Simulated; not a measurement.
A scan (energy against volume; even scaling of the relaxed cell, symmetry kept) gave these values. Method: PBEsol (plane waves to 420 eV, PAW, scalar-relativistic).

The bulk modulus B₀ (third-order Birch-Murnaghan fit) comes out as 300 GPa, the pressure derivative B₀′ (fit) comes out as 4.2 and the equilibrium volume of the fit is 9.29 Å³/atom.

### Question
Of these crystals, all scanned alike, which one is it?
A. Sn (diamond)
B. hypothetical ZrSe₂ (fluorite)
C. CsCl (CsCl type)
D. TiN (rock salt)

### Answer
D, TiN (rock salt). The others have, for the bulk modulus: CsCl 18.5 GPa, ZrSe2 91.9 GPa, Sn 41.4 GPa

All were relaxed with their symmetry unable to fall. The relaxation of TiN began in Pnma and ended in this group. TiN is run without spin polarisation. ZrSe2 is run without spin polarisation. ZrSe2 was placed on the fluorite prototype; in this space group it isn't among the measured cells at hand, so it is a hypothetical phase, unless it forms under other conditions; the measured ambient cells at hand have space group No. 164.

(A scan under strain: stresses follow from slopes of the energy per volume, elastic moduli from its curvatures.)
